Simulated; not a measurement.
How far is this Cd₃SeS₂ from the hull?

These are results of DFT PBE, scalar-relativistic, plane waves, PAW, not measurements. All cells share a 420 eV cutoff and Γ-centred k meshes spaced at most about 0.3 Å⁻¹ (about 0.25 or finer for metals, 2π included). No spin polarisation.

The zero of energy is the elements' standard structures at the same level; no fitted shifts are applied.

All energies are static (0 K, no zero-point motion). The reference forms of S and Se are held partly by dispersion forces, which this level lacks.

The competitors are the elements and 6 reference phases of this chemical system (from databases or known types: Cd2S, Cd2SeS, CdS, CdS2, CdSe, CdSe2), relaxed at the same level; other known phases may be missing.

The candidate was reached from: Pr3MgAl2 type (P4/mmm).

```xyz
6
Lattice="3.4201 0.0000 0.0000 0.0000 3.4201 0.0000 0.0000 0.0000 10.6453" Properties=species:S:1:pos:R:3 pbc="T T T"
Cd    1.7101    1.7101    2.0216
Cd    1.7101    1.7101    5.3227
Cd    1.7101    1.7101    8.6237
Se    0.0000    0.0000    0.0000
S     0.0000    0.0000    3.5850
S     0.0000    0.0000    7.0603
```

Question: Where does it stand against these competitors?

Answer: Not stable. Its formation energy is -0.030 eV/atom. The lowest competing mixture at this composition is this:

```
phase       space group             source  share of atoms  ΔE_f (eV/atom)
  CdS  P6_3mc (No. 186)                COD          0.6667          -0.660
 CdSe   F-43m (No. 216)  Materials Project          0.3333          -0.633
```

The mixture lies at -0.651 eV/atom, and the candidate lies 0.62 eV/atom above it. The candidate matches no cell in the subsets of the Crystallography Open Database and the Materials Project at hand. The margin is far too high for a likely synthesis.
